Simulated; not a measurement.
## K₃P, a known structure type with other elements, at an estimated volume

```
P K
1.0
     5.72438    0.00000    0.00000
    -2.86219    4.95746    0.00000
     0.00000    0.00000   10.14914
P K
2 6
Direct
  0.33330 0.66670 0.25000
  0.66660 0.33330 0.75000
  0.00000 0.00000 0.25000
  0.00000 0.00000 0.75000
  0.33330 0.66670 0.58330
  0.66660 0.33330 0.08330
  0.33330 0.66670 0.91670
  0.66670 0.33340 0.41670
```

Single point with r2SCAN, no spin polarisation. Cutoff 500 eV, PAW datasets, 5×5×3 Γ-centred k mesh, cold filling (width 0.1609 eV).

Problem. What is the band gap?

Solution. The gap is 0.58 eV, indirect (the least direct gap found is 0.66 eV).

Problem. What do density and ELF say about some of the short contacts?

Solution. P–K at 3.30 Å: least valence density 0.09 e/Å³ and ELF 0.06 there, a closed-shell (ionic or weak) contact. K–K at 3.38 Å: least valence density 0.03 e/Å³ and ELF 0.01 there, so no covalent bond. These are pseudo-fields; inside the PAW spheres they differ from the all-electron ones.

Problem. What is the formation energy?

Solution. -0.35 eV an atom against the elements' usual phases (free molecules for gases, crystals otherwise, with no correction for O₂ or N₂), so it is bound against them; other compounds may still compete. Relaxing would lower it.

Problem. How is the charge shared?

Solution. Bader charges in e: K +0.70, P -2.11. In the mean K gives up most and P takes most.

Problem. Which orbitals make up the band edges?

Solution. Within 0.7 eV of the edges, the states project mainly on P p (86 %) below the gap and on K s (54 %), P p (19 %) and P s (15 %) above it.

Origin: a known structure type with other elements, at an estimated volume, so it need not be a known compound. 

The run behind this (8 atoms in its input) took 92 s on one thread (processor not recorded). The program was a development build.
